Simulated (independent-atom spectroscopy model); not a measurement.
Model calculation of the angle-resolved photoelectron peak ratio of a uniform film on a substrate, with effective attenuation lengths from TPP-2M inelastic mean free paths (nominal band gaps) corrected for elastic scattering by the single-scattering albedo, Dirac-Hartree-Slater cross sections, magic-angle geometry in the dipole approximation. Angles are from the surface normal. Film BaTiO₃ (5.4 g/cm³) on MgO (3.58 g/cm³), photon energy 9251.7 eV, peaks Ba 2p3/2 (film) and Mg 1s (substrate).

Attenuation lengths: 5.46 nm for the film peak in the film, 9.99 nm for the substrate peak in the film and 12.8 nm in the substrate.

**Question.** The model is R = R∞·[1 − exp(−d/(L_f cos θ))]/exp(−d/(L_s cos θ)), with L_f and L_s the lengths of the film and substrate peaks in the film, and R∞ = 2.209 the ratio of the two bulk signals. How thick is the film?

```
emission angle (°)  film/substrate ratio
                 0                  1.80
                10                  1.83
                20                  1.93
                30                  2.11
                40                  2.42
                45                  2.65
                50                  2.96
                55                  3.39
```

**Answer.** d = 4.2 nm. At normal emission 1 − exp(−d/L_f) = 0.536 and exp(−d/L_s) = 0.657, which gives R ≈ 1.80.
